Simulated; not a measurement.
FeBiO3 in space group R3c (No. 161; Fe on 6a, Bi on 6a, O on 18b), r²SCAN (plane waves, PAW), all energies at zero smearing, with the estimated change up to a 700 eV cutoff added, with one set of potentials and settings (totals compare only within such a set). Cell of 10 atoms (2 Fe, 2 Bi, 6 O): -37209.153 eV.

```csv
element,reference phase,E (eV/atom)
Fe,"Im-3m, 1 atoms in the cell, spin-polarised",-4485.8927
Bi,"R-3m, 2 atoms in the cell",-12413.3336
O,"C2/m, 4 atoms in the cell, spin-polarised",-566.0346
```

Formation energy per atom, worked out: (-37209.153 − 2×(-4485.8927) − 2×(-12413.3336) − 6×(-566.0346))/10 = -1.449 eV/atom (-140 kJ per mol of atoms), at 0 K, without zero-point energy or fitted corrections.

The r²SCAN relaxation kept the symmetry of its start, as lowered by the spin order. The final state is antiferromagnetic, chosen from 4 collinear starts compared on coarse meshes (ties went to the first, and starts can fall back to one state), not a proven ground state. Textbook magnetic order: antiferromagnetic. Other orbital occupations within this spin state were not tried. No Hubbard U is applied. The references are the lowest solids computed at this level, not always the standard phases (solids in place of the gases). Scalar-relativistic: spin–orbit coupling is off unless named, which matters more the heavier the elements.

Potentials: the earlier of the program's two PAW sets.
